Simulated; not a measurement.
BeO (wurtzite, P6_3mc) under volume change, PBEsol in a plane-wave PAW code, shape and atoms relaxed at each volume.

| V (Å³/atom) | E − E(relaxed) (meV/atom) | P (GPa) | gap on the k-mesh (eV) |
|---|---|---|---|
| 6.247 | 43.8 | 24.45 | 8.53 |
| 6.453 | 18.5 | 15.11 | 8.17 |
| 6.659 | [?] | [?] | [?] |
| 6.865 | 0.0 | 0.00 | 7.51 |
| 7.071 | 4.0 | -6.09 | 7.21 |
| 7.277 | 15.3 | -11.37 | 6.92 |
| 7.483 | [?] | [?] | [?] |

Q: Fill in the missing entries.

A: 
- 7.483, E − E(relaxed) (meV/atom): 32.9
- 7.483, P (GPa): -15.96
- 7.483, gap on the k-mesh (eV): 6.64
- 6.659, E − E(relaxed) (meV/atom): 4.4
- 6.659, P (GPa): 7.01
- 6.659, gap on the k-mesh (eV): 7.83

Q: What does a third-order Birch–Murnaghan fit give for V₀, B₀ and B′?

A: V₀ = 6.87 Å³/atom, B₀ = 218 GPa, B′ = 3.7.

Q: How does the gap respond to pressure near equilibrium?

A: dE_g/d ln V ≈ -10.4 eV, so dE_g/dP = −(dE_g/d ln V)/B₀ ≈ 48 meV/GPa (for the gap sampled on this mesh).

Symmetry was held in the PBEsol relaxation; phonons on a q-mesh show no instability.

Potentials: the later of the program's two PAW sets.
